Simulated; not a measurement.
# CuAu3: stiffness from a series of strains

```
CELL_PARAMETERS angstrom
3.98000 0.00000 0.00000
0.00000 3.98000 0.00000
0.00000 0.00000 3.98000
ATOMIC_POSITIONS crystal
Cu 0.00000 0.00000 0.00000
Au 0.00000 0.50000 0.50000
Au 0.50000 0.00000 0.50000
Au 0.50000 0.50000 0.00000
```

Atoms are numbered in the order listed.

The geometry is COD entry 1510492, unchecked; take it as a test cell.

Spin–orbit coupling is left out, though it moves levels of the heavy atoms by tenths of an eV or more.

The calculation used DFT, LDA, all-electron LAPW, scalar-relativistic.

Numerical set-up: a Γ-centred 9×9×9 k mesh, Fermi–Dirac smearing of 0.05 eV, basis error target 1 meV/atom, no spin polarisation.

The strain is applied along the Cartesian axes of the cell as listed (the other components stay zero). Fractional coordinates are held (clamped ions).

σ is the change of stress from the unstrained cell, whose pressure is -5.62 GPa (positive in compression); in σ tension is positive, so slopes are stress–strain coefficients at that pressure. In a metal the k mesh adds noise.

Only quantities that a quadratic follows smoothly over the whole series are listed; rougher ones are left out.

```tsv
εxx = εyy	σzz (GPa)	σxx (GPa)
-0.0200	-6.71	-7.58
0.0000	0.00	0.00
0.0100	2.77	3.14
0.0200	5.19	5.91
```

Fit the series and read off the stiffness at zero strain.

Least-squares fits y = p0 + p1 x + p2 x² to the rows give σzz (GPa): p1 = 297, p2 = -1900; σxx (GPa): p1 = 337, p2 = -2100. So 2 C12 = 297 GPa and C11 + C12 = 337 GPa.

One run, at εxx = εyy = -0.0100, is withheld. Predict its row.

The fits give -3.17, -3.59; the run gave -3.20, -3.50.

Timing: 5 timed runs behind this (inputs of 4 atoms) took 1.7 to 4.1 min of wall time each (median 3.6 min), on one thread of Arm Neoverse V1 or Intel Xeon Platinum 8488C (Sapphire Rapids). Launch command: `dft run input.yaml --threads 1 --pin off --max-ram 4096MiB --backend cpu --events-out ev --progress --plain --runs-dir out`. The hosts were shared, so the times are rough. The program was a development build.
